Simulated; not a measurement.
ZnCdSe$_{2}$:
```yaml
crystal:
  lattice:
    - [2.06487, 1.19215, 6.80922]
    - [-2.06487, 1.19215, 6.80922]
    - [0.00000, -2.38431, 6.80922]
  atoms:
    - { symbol: Zn, position: [0.49940, 0.49940, 0.49940] }
    - { symbol: Cd, position: [0.00188, 0.00188, 0.00188] }
    - { symbol: Se, position: [0.13022, 0.13022, 0.13022] }
    - { symbol: Se, position: [0.61849, 0.61849, 0.61849] }
```

Cartesian axes are those of the cell as given.

### Question
Give the high-frequency dielectric tensor and the Born effective charge tensors of the independent atoms from DFPT, DFT-PBEsol with PAW potentials.

### Answer

ε∞:
```
7.93  0.00  0.00
0.00  7.93  0.00
0.00  0.00  7.94
```
Z* of atom 1 (Zn), rows: field, columns: displacement, in e:
```
2.16  0.00  0.00
0.00  2.16  0.00
0.00  0.00  2.02
```
Z* of atom 2 (Cd), rows: field, columns: displacement, in e:
```
2.12  0.00  0.00
0.00  2.12  0.00
0.00  0.00  2.28
```
Z* of atom 3 (Se), rows: field, columns: displacement, in e:
```
-2.25   0.00   0.00
 0.00  -2.25   0.00
 0.00   0.00  -1.95
```
Z* of atom 4 (Se), rows: field, columns: displacement, in e:
```
-2.03   0.00   0.00
 0.00  -2.03   0.00
 0.00   0.00  -2.35
```

Space group R3m. The first step of the workflow began from a Materials Project structure, measured or hypothetical; the Crystallography Open Database copy checked does not list it. Its standing as an ambient phase is unchecked. The cell was relaxed with PBEsol under the symmetry of its start; its stability against distortions is not shown here. Scalar-relativistic: spin–orbit coupling is off unless named, which matters more the heavier the elements.

Potentials: the later of the program's two PAW sets.
